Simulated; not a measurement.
# Convergence of Y3Mg with the half-step-shifted k-point mesh

The calculation used an electronic-structure code, DFT PBE, scalar-relativistic, plane waves, PAW.

```
CELL_PARAMETERS angstrom
4.94591 0.00000 0.00000
0.00000 4.94591 0.00000
0.00000 0.00000 4.94591
ATOMIC_POSITIONS crystal
Y 0.50000 0.50000 0.00000
Y 0.50000 0.00000 0.50000
Y 0.00000 0.50000 0.50000
Mg 0.00000 0.00000 0.00000
```

```
plane-wave cutoff : 420 eV
occupation rule   : Gaussian smearing, 0.1 eV
spin treatment    : unpolarised
```

The atoms are held and the half-step-shifted k-point mesh is swept. Energies are extrapolated to zero smearing and count from the reference run, 8×8×8 Γ-centred mesh, Gaussian smearing 0.1 eV. The cell isn't necessarily relaxed at this level. Pressure is positive in compression.

| shifted mesh | ΔE (meV/atom) | P (GPa) | irreducible points |
| --- | --- | --- | --- |
| 2×2×2 | -7.29 | 0.63 | 1 |
| 4×4×4 | 14.7 | 0.08 | 4 |
| 6×6×6 | -3.52 | -0.20 | 10 |

Time and hardware: 3 timed runs behind this (PBE single point; inputs of 4 atoms) took 0.39 to 0.91 s of wall time each, on 2 threads (processor not recorded). The program was a development build.
